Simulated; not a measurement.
CaTiO₃ (cubic perovskite)

```
CaTiO3
1.0
    7.76479     0.00000     0.00000
    3.88239     3.88239     0.00000
    0.00000     0.00000     3.88239
Ca Ti O
2 2 6
Direct
  0.00000   0.00000   0.00000
  0.50000   0.00000   0.00000
  0.00000   0.50000   0.50000
  0.50000   0.50000   0.50000
  0.75000   0.50000   0.50000
  0.25000   0.50000   0.50000
  0.00000   0.50000   0.00000
  0.50000   0.50000   0.00000
  0.25000   0.00000   0.50000
  0.75000   0.00000   0.50000
```

A phonon eigenvector at M = (0.5, 0.5, 0.0) is frozen into this cell: atom i moves by Q times the vector below, so Q is the largest atomic displacement, in Å. The cell is held. (q is in reciprocal vectors of the primitive cell; the cell shown is doubled to hold the pattern.)

| atom | x | y | z |
|---|---|---|---|
| O5 | 1.000 | 0.000 | 0.000 |
| O6 | -1.000 | 0.000 | 0.000 |
| O9 | 0.000 | -1.000 | 0.000 |
| O10 | 0.000 | 1.000 | 0.000 |

Atoms not listed stay in place.

Calculation: PBE (plane waves to 420 eV, PAW, scalar-relativistic). k mesh 9×9×9 (Γ-centred), Fermi-Dirac smearing 0.05 eV. The energy includes the smearing's −TS. CaTiO3 is run without spin polarisation. CaTiO3 was relaxed with its symmetry unable to fall. The PAW data are the program's earlier set. This is a high-temperature form of CaTiO3. The zero of ΔE is the undisplaced structure.

```
Q (Å)    ΔE (meV/cell)
-------  -------------
-0.1000            363
-0.0833       withheld
-0.0667            155
-0.0500             86
-0.0333             38
-0.0167              9
0.0000               0
0.0167               9
0.0333              38
0.0500              86
0.0667             155
0.0833        withheld
0.1000             363
```

Fit an even polynomial form (powers 2, 4) to the given rows and predict ΔE at Q = -0.0833.

Least squares on the 11 given rows: ΔE = (33720)·Q² + (257400)·Q⁴, in meV/cell with Q in Å; root-mean-square residual 0.2 meV/cell. At -0.0833 the fit gives 246 meV/cell; the calculation gives 247 meV/cell, so the interpolation is off by -1 (-0.4 %). The quadratic term alone would give 234 meV/cell.

(For displaced atoms, the force is minus the slope of the energy, and its curvature is a force constant, which sets phonon frequencies.)
